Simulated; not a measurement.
An unnamed-code run. Input:

Unnamed-code input:
```yaml
crystal:
  lattice:
    - [4.0194724078, 0.0, 0.0]
    - [0.0, 4.0194724078, 0.0]
    - [0.0, 0.0, 4.0194724078]
  atoms:
    - { symbol: Ba, position: [0.5, 0.5, 0.5] }
    - { symbol: Ti, position: [0.0, 0.0, 0.0] }
    - { symbol: O, position: [0.5, 0.0, 0.0] }
    - { symbol: O, position: [0.0, 0.5, 0.0] }
    - { symbol: O, position: [0.0, 0.0, 0.5] }
kpoints:
  mp_grid: { grid: [7, 7, 7] }
  band_path:
    path:
      - [[0.0, 0.0, 0.0], [0.0, 0.5, 0.0], [0.5, 0.5, 0.0], [0.0, 0.0, 0.0], [0.5, 0.5, 0.5], [0.0, 0.5, 0.0]]  # Γ-X-M-Γ-R-X
      - [[0.5, 0.5, 0.5], [0.5, 0.5, 0.0]]  # R-M
      - [VBM, CBM]
    npoints: 18
basis: { xc_grid: 2 }
hamiltonian:
  xc: pbe
  pseudopotentials: { paw: { folder: ./paw }, kind: paw }
scf:
  n_extra_bands: 10
  convergence: { dr2_threshold: 0.0000000001 }
  occupations: { method: fixed }
checkpoint: { write: static.run }
output:
  forces: true
  stress: true
  eigenvalues: true
  cutoff_correction: 700 eV
  dos:
    e_range: [-15.0, 12.0]
    de: 0.05
    nscf_kmesh: { grid: [11, 11, 11] }
    projected: { site_lists: { cell: [Ba, O, Ti] } }
```

Output (shortened):

```
Pseudopotentials: kind: paw
Pseudopotential: Ba, paw, valence charge 10
Pseudopotential: Ti, paw, valence charge 12
Pseudopotential: O, paw, valence charge 6
Functional definition: PBE
Crystal: 5 atoms, lattice volume = 64.939 Å³
Basis set: ecut = 420 eV, 1309 PW (Γ), exchange–correlation on 54×54×54 points (8 copies of the dense FFT grid, shifted against one another)
Bands: 30, of which v1, the nominal top of the filled ones, is band 20 counted from 1 (19 counted from 0)
Symmetry: 48 space group operations
Space group: Pm-3m (ITA 221), of the structure as read, at distance tolerance 4.0e-5 Å
k-points: 20 of 343
Initial density: superposition of atomic densities (chi_scale 0.1, normalization cell, long waves kept (reshape's long-wave potential 0.00 eV rms))
Initial wavefunctions: pseudopotential atomic-orbital guess
Eigensolver: davidson
Functional: x = pbe(κ = 0.804, μ = 0.2195149727645171), c = pbe(β = 0.06672455060314922)
SCF iter   1: F=—  HF=-10160.075995 eV  |F-HF|=—  |Δ(HF+E_count)|=         —  Δρ=5.10e-2  dr2=2.07e0  ethr=3.10e-3  ⟨swp⟩=4.8  Hψ=2239  notcnv=0  defer=129
all-band conjugate gradients solve this SCF's bands
preconditioner: auto → Resta (q_TF=auto, 2.517 Å⁻¹)
SCF iter   2: F=—  HF=-10159.760242 eV  |F-HF|=—  |Δ(HF+E_count)|=   3.16e-1  Δρ=2.38e-2  dr2=4.04e-1  ethr=3.10e-3  ⟨swp⟩=3.0  Hψ=1225  notcnv=0  defer=106
SCF iter   3: F=—  HF=-10159.742164 eV  |F-HF|=—  |Δ(HF+E_count)|=   1.81e-2  Δρ=1.27e-2  dr2=1.27e-1  ethr=1.01e-3  ⟨swp⟩=2.0  Hψ=895  notcnv=0  defer=140
SCF iter   4: F=—  HF=-10159.739550 eV  |F-HF|=—  |Δ(HF+E_count)|=   2.61e-3  Δρ=8.97e-3  dr2=4.97e-2  ethr=3.18e-4  ⟨swp⟩=2.0  Hψ=855  notcnv=0  defer=142
SCF iter   5: F=—  HF=-10159.734893 eV  |F-HF|=—  |Δ(HF+E_count)|=   4.66e-3  Δρ=2.20e-3  dr2=2.79e-3  ethr=1.24e-4  ⟨swp⟩=2.0  Hψ=694  notcnv=0  defer=148
SCF iter   6: F=—  HF=-10159.735710 eV  |F-HF|=—  |Δ(HF+E_count)|=   8.18e-4  Δρ=4.22e-4  dr2=1.16e-4  ethr=6.98e-6  ⟨swp⟩=2.0  Hψ=760  notcnv=0  defer=153
SCF iter   7: F=—  HF=-10159.735761 eV  |F-HF|=—  |Δ(HF+E_count)|=   5.06e-5  Δρ=4.92e-5  dr2=1.53e-6  ethr=2.91e-7  ⟨swp⟩=2.3  Hψ=798  notcnv=0  defer=136
SCF iter   8: F=—  HF=-10159.736538 eV  |F-HF|=—  |Δ(HF+E_count)|=   7.77e-4  Δρ=3.00e-5  dr2=3.10e-7  ethr=3.82e-9  ⟨swp⟩=2.1  Hψ=976  notcnv=0  defer=107
SCF iter  11: F=-10159.736538 eV  HF=-10159.736538 eV  |F-HF|=4.73e-11  |Δ(HF+E_count)|=  1.87e-10  Δρ=4.30e-7  dr2=8.22e-11  ethr=1.00e-12  ⟨swp⟩=11.2  Hψ=4012  notcnv=0
SCF 1 converged in 11 iterations: F = -10159.736538 eV  dr2 = 8.22e-11
NSCF: frozen V_eff on 20 k-points
NSCF: frozen V_eff on 20 k-points
NSCF: frozen V_eff on 20 k-points
NSCF: frozen V_eff on 20 k-points
NSCF: frozen V_eff on 4 k-points
NSCF: frozen V_eff on 6 k-points
NSCF: frozen V_eff on 6 k-points
NSCF: frozen V_eff on 6 k-points
NSCF: frozen V_eff on 6 k-points
NSCF: frozen V_eff on 3 k-points
NSCF: frozen V_eff on 129 k-points
NSCF: frozen V_eff on 56 k-points
SCF converged after 11 iterations
Free energy (F): -10159.736538 eV
Harris-Foulkes:  -10159.736538 eV  (|F-HF|=4.73e-11)
Internal energy: -10159.736538 eV  (E = F + TS)
E sigma→0 (E₀):  -10159.736538 eV
Estimated correction to a cutoff of 700 eV: -0.015454 eV
Fermi energy:    10.032866 eV
--- Per-component energies (eV) ---
  E_band       = -148.775474
  E_kinetic    = 945.141932
  E_local      = -2188.026760  (includes V_loc(G=0)·N_el)
  E_nonlocal   = 306.960132
  E_hartree    = 839.740345
  E_xc         = -532.488816
  E_vxc        = -552.148948  (∫ρ·V_xc dr)
  E_paw        = -6722.106014  (= ΣΔE_a)
  E_vpaw       = -340.184742  (= ΣTr[D̂ρ^β])
  E_aug_tail   = 0.002153  (compensation charges beyond the density's cutoff)
  E_ewald      = -2808.959511
  E_smearing   =  0.000000  (= −TS)
  E_closure    = 0.000000  (closes the sum)
  Σ components = -10159.736538   (vs F -10159.736538, Δ=0.00e0)
  [band-id]    e_kinetic+e_local+e_nonlocal+2·e_hartree+e_vxc+e_vpaw+e_augmentation_tail = -148.775542   (vs E_band -148.775474, Δ=-6.81e-5)
--- Forces (eV/Å), atoms counted from 1 ---
  atom   1  Ba     0.00000000     0.00000000     0.00000000
  atom   2  Ti     0.00000000     0.00000000     0.00000000
  atom   3  O      0.00000000     0.00000000     0.00000000
  atom   4  O      0.00000000     0.00000000     0.00000000
  atom   5  O      0.00000000     0.00000000     0.00000000
  max |Σ_I F_I| component: 0.0 eV/Å
--- Stress (GPa, compression-positive) ---
       -0.001386       0.000000       0.000000
        0.000000      -0.001386       0.000000
        0.000000       0.000000      -0.001386
  P = ⅓ Tr σ = -0.0014 GPa (-0.014 kbar)
  The stress holds the Pulay correction. Without it, at fixed plane waves, as pw.x and ABINIT print it: P = -0.3873 GPa
  The stress includes an estimate of the error left by incomplete SCF convergence (largest component 0.0001 GPa).
--- Band table (eV; the first three rows and the last of 20) ---
  k-point 0: bands = ["-46.5015", "-22.7225", "-22.7225", "-22.7225", "-14.5756", "-6.7157", "-6.0481", "-6.0481", "0.2378", "0.2378", "0.2378", "7.8242", "7.8242", "7.8242", "9.0064", "9.0064", "9.0064", "9.9787", "9.9787", "9.9787", "11.8795", "11.8795", "11.8795", "13.9764", "13.9764", "15.2543", "15.2543", "17.4229", "18.6889", "18.6889"]
  k-point 1: bands = ["-46.5014", "-22.7315", "-22.7222", "-22.7222", "-14.5548", "-6.7252", "-6.0423", "-6.0320", "0.2677", "0.2677", "0.3128", "7.5021", "7.7729", "7.7729", "8.7966", "8.7966", "8.8479", "9.4953", "9.8378", "9.8378", "11.9020", "12.2662", "12.2662", "13.9773", "14.5056", "15.6062", "15.6252", "17.9054", "18.6296", "18.8961"]
  k-point 2: bands = ["-46.5012", "-22.7515", "-22.7213", "-22.7213", "-14.5071", "-6.8068", "-6.0293", "-5.9227", "0.3368", "0.3368", "0.4788", "6.7935", "7.6060", "7.6060", "8.4716", "8.4716", "8.5293", "8.7313", "9.6012", "9.6012", "11.9538", "12.9825", "12.9825", "13.9791", "15.3633", "16.4170", "16.5653", "18.4953", "19.1613", "19.3537"]
  k-point 19: bands = ["-46.4999", "-22.7622", "-22.7621", "-22.7621", "-14.3350", "-5.9199", "-5.8422", "-5.8422", "-0.3852", "-0.3852", "-0.2814", "5.7996", "6.4040", "6.4040", "7.5654", "7.7401", "7.7401", "9.9579", "9.9579", "10.0329", "14.1305", "14.1310", "14.1310", "17.0577", "17.0577", "17.1587", "17.5858", "17.5858", "19.9788", "19.9788"]
  band table: 30 of 30 bands, residual norms ≤ 1.0e-3 eV
```

Cost: very roughly 16 core-seconds on shared cores.

This is a known high-temperature phase of the composition, computed here at zero pressure and temperature. The cell was relaxed with PBE under the symmetry of its start; whether a distortion lowers the energy is not shown. The run is not spin-polarised. Scalar-relativistic: spin–orbit coupling is off unless named, which matters more the heavier the elements.

Potentials: the earlier of the program's two PAW sets.

The unnamed code is a plane-wave DFT program.
